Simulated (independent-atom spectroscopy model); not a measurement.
X-ray fluorescence of CsSc₃F₁₀

Material: CsSc₃F₁₀, density 3.607 g/cm³ (from a DFT-relaxed cell). Calculated with the Sherman equation for a thick sample under monochromatic light: primary fluorescence only, ideal detector. Only a fixed set of main lines is modelled (Kα, Kβ; from Sc Lℓ, Lη, Lα, Lβ1-4,6,15, Lγ1-3; from Gd Mα and Mβ, which are rough), and Siegbahn partners within 80 eV are merged at their weighted mean. Lines under 1 keV or 0.3 % are left out.

Conditions: 12 keV photons, incidence 30°, take-off 60° from the surface.

```csv
energy (keV),assignment,relative intensity,depth (μm)
3.795,Cs Lℓ,1.3,7.3
4.089,"Sc Kα1,2",100.0,8.4
4.142,Cs Lη,0.64,8.6
4.285,"Cs Lα1,2",42.9,9.1
4.460,"Sc Kβ1,3",15.0,9.8
4.620,Cs Lβ1,14.9,5.6
4.690,"Cs Lβ3,4",7.2,5.7
4.935,"Cs Lβ2,15",4.5,6.3
5.281,Cs Lγ1,2.2,5.4
5.549,"Cs Lγ2,3",1.5,5.3
```

The depth is the 1/e sampling depth of each line in this geometry.

Question: How do the shares of the listed intensity compare with the atomic fractions?

Answer: Sc: 60.5 % of the intensity, 21.4 % of the atoms; Cs: 39.5 % of the intensity, 7.1 % of the atoms. Excitation, fluorescence yield and absorption in the matrix differ from line to line. No peak is listed for F (not excited, outside the range or under the cut).
